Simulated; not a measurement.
hypothetical BiB (zinc blende)

```
BiB
1.0
    0.00000     5.49049     5.49049
    2.74524     2.74524     5.49049
    2.74524     2.74524     0.00000
Bi B
2 2
Direct
  0.00000   0.75000   0.75000
  0.50000   0.75000   0.75000
  0.00000   0.00000   0.00000
  0.50000   0.00000   0.00000
```

The atoms are displaced by Q × the pattern below (from a DFPT mode at X = (0.5, 0.5, 0.0), largest move 1; Q in Å), at fixed cell. (q is in reciprocal vectors of the primitive cell; the cell shown is doubled to hold the pattern.)

```csv
atom,x,y,z
Bi1,0.000,0.000,1.000
Bi2,0.000,0.000,-1.000
```

Atoms not listed stay in place.

Method: r2SCAN (plane waves to 500 eV, PAW, scalar-relativistic). k mesh 10×10×10 (Γ-centred), Fermi-Dirac smearing 0.05 eV. BiB was placed on the zincblende prototype; in this space group it isn't among the measured cells at hand, so it is a hypothetical phase, unless it forms under other conditions. BiB was relaxed with its symmetry unable to fall. Spin-orbit coupling is left out, though Bi is heavy.

| Q (Å) | −dE/dQ from forces (eV/Å) |
|---|---|
| -0.180 | 6.773 |
| -0.150 | 5.708 |
| -0.120 | 4.603 |
| -0.090 | 3.471 |
| -0.060 | 2.322 |
| -0.030 | 1.163 |
| 0.000 | 0.000 |
| 0.030 | -1.163 |
| 0.060 | -2.322 |
| 0.090 | -3.471 |
| 0.120 | -4.603 |
| 0.150 | -5.708 |
| 0.180 | -6.773 |

Problem. What harmonic wavenumber does the curvature at Q = 0 give?

Solution. 159 cm⁻¹. E″ = 38.80 eV/Å², M = Σ mᵢ|uᵢ|² = 418.0 u, ν̃ = 521.5·√(|E″|/M).

(For displaced atoms, the force is minus the slope of the energy, and its curvature is a force constant, which sets phonon frequencies.)
